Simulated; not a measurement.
Crystals of one structure type (bcc (W type)) and one family of elements, relaxed and computed with PBE+D3(BJ) in a plane-wave PAW code.

```csv
crystal,V (Å³/atom),K_Hill (GPa)
Na,33.97,8.9
K,68.73,?
Rb,85.86,3.1
Cs,110.18,2.1
```

Question: Fit a straight line to ln K against ln V and predict the withheld value.

Answer: Least squares on the 3 shown rows: ln K = -1.20 × ln V + (6.425), with a scatter of 4 %. For K this gives 3.9. The run itself gave 4.2, further off than the scatter of the fitted rows. But a line with two free parameters through three rows understates its own uncertainty, so this doesn't show that potassium departs from the trend.

All cells were relaxed under the symmetry of their starts (and spin orders); stability against distortions was not tested throughout. Spin–orbit coupling is left out wherever it is not named.

Potentials: the later of the program's two PAW sets.
